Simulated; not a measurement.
# Eu: computed property card

Eu:
```cif
data_Eu
_chemical_formula_sum 'Eu1'
_space_group_name_H-M_alt 'P 1'
_space_group_IT_number 1
_cell_length_a 3.90713
_cell_length_b 3.90713
_cell_length_c 3.90713
_cell_angle_alpha 60.000
_cell_angle_beta 60.000
_cell_angle_gamma 60.000
loop_
_space_group_symop_operation_xyz
  'x, y, z'
loop_
_atom_site_label
_atom_site_type_symbol
_atom_site_fract_x
_atom_site_fract_y
_atom_site_fract_z
_atom_site_occupancy
Eu1 Eu 0.00000 0.00000 0.00000 1
```
Starting moments (μB, in the order of the atoms Eu): 7.8.

Space group Fm-3m (No. 225), fcc (Cu type); conventional cell a = b = c = 5.526 Å, α = β = γ = 90.00°.

Method: the unnamed program at the r²SCAN level (PAW). Geometry: relaxed at this level of theory. Other levels are named where they apply.

**Cell and energy**

Volume per atom: 42.18 Å³
Density: 5.98 g/cm³

**Electronic structure**

- Electronic character = metallic (no gap)
- Density of states at the Fermi level = 1.7 states/eV per atom (mean over ±0.08 eV)

**Magnetism**

Magnetic order: ferromagnetic
Net moment: 7.86 μB per atom

**Mechanics**

- Bulk modulus (Birch–Murnaghan fit) = 13.3 GPa
- Pressure derivative B′ = 5.0
- Elastic constants (relaxed ions, GPa) = C11 = 17.6, C12 = 10.9, C44 = 14.1
- Mechanical stability = stable (all eigenvalues of C positive)
- Hill bulk and shear moduli = 13.1 and 8.0 GPa
- Young's modulus = 19.9 GPa
- Poisson's ratio = 0.25
- Debye temperature from the elastic constants = 110 K

A made-up cell: these elements were put on the sites of a structure type; the Crystallography Open Database copy checked does not list it. It is not the phase usual at ambient conditions (space group No. 229). The cell was relaxed with r²SCAN under the symmetry of its start; its stability against distortions is not shown here. The final state is ferromagnetic, chosen from 3 collinear starts compared on coarse meshes (ties went to the first, and starts can fall back to one state), not a proven ground state. Caveat: open 4f shells can settle in a state that is not the lowest. Other orbital occupations within this spin state were not tried. No Hubbard U is applied. As this level gives no gap, shear constants depend on the k-mesh and smearing (Fermi–Dirac, 0.1 eV here). Spin–orbit coupling is left out wherever it is not named.

Potentials: the later of the program's two PAW sets.
